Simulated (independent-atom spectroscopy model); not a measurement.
Model calculation of the refractive index n = 1 − δ + i β from Henke atomic scattering factors, independent atoms; the tables cover 30 eV to 30 keV.

The intended calculation: Cs₆Ti₂O₇, density 4.588 g/cm³, photon energy 17479.3 eV.

Q: The run returned δ = 2.661e-03 and β = 8.705e-05. What was wrong with the input?

A: The density was typed in kg/m³, 1000 times too large, and δ and β scale with it. The sound input gives δ = 2.661e-06 and β = 8.705e-08. The typed input was:

```yaml
formula: Cs6Ti2O7
density: 4588   # g/cm3
photon_energy: 17479.3   # eV
```
